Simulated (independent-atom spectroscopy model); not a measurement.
Calculated thin-foil intensities (RBEB ionisation, xraylib yields and rates) for an ideal detector. Only a fixed set of main lines is modelled (Kα, Kβ; from Sc Lℓ, Lη, Lα, Lβ1-4,6,15, Lγ1-3; from Gd Mα and Mβ, which are rough), and Siegbahn partners within 80 eV are merged at their weighted mean. Lines under 0.5 % are left out. Conditions: 200 keV beam, spectrum up to 20 keV.

Q: Which composition gives this spectrum?

```
energy (keV)  relative intensity
       1.792                 3.9
       1.876                 1.4
       1.979                90.8
       2.042               100.0
       2.052                35.2
       2.124                41.3
       2.171                0.63
       2.196                 6.6
       2.219                 1.2
       2.304                0.51
       2.503                0.96
       8.041                 2.8
       9.167                56.9
       9.650                0.57
      10.510                 3.6
      10.525                0.67
      10.708                21.3
      10.868                 4.3
      10.919                10.4
      12.513                 4.1
      12.841                0.91
      12.924                 1.2
      15.691                17.6
      15.775                33.7
      17.662                 8.4
      17.969                 1.2
```

In this model the signal per atom, relative to the largest, is 0.661 for the peak at 2.042, 1.00 for the peak at 1.979.

A. Zr₃Ir
B. ZrIr₃
C. Zr₅Ir₃
D. ZrIr₂

A: C. Assignments: 1.792 Zr Lℓ, 1.876 Zr Lη, 1.979 Ir Mα1,2, 2.042 Zr Lα1,2, 2.052 Ir Mβ, 2.124 Zr Lβ1, 2.171 Zr Lβ6, 2.196 Zr Lβ3,4, 2.219 Zr Lβ2,15, 2.304 Zr Lγ1, 2.503 Zr Lγ2,3, 8.041 Ir Lℓ, 9.167 Ir Lα1,2, 9.650 Ir Lη, 10.510 Ir Lβ4, 10.525 Ir Lβ6, 10.708 Ir Lβ1, 10.868 Ir Lβ3, 10.919 Ir Lβ2,15, 12.513 Ir Lγ1, 12.841 Ir Lγ2, 12.924 Ir Lγ3, 15.691 Zr Kα2, 15.775 Zr Kα1, 17.662 Zr Kβ1,3, 17.969 Zr Kβ2. Intensity over signal per atom gives Zr 100.0/0.661 ≈ 150, Ir 90.8/1.00 ≈ 91, in the ratio 5 : 3.
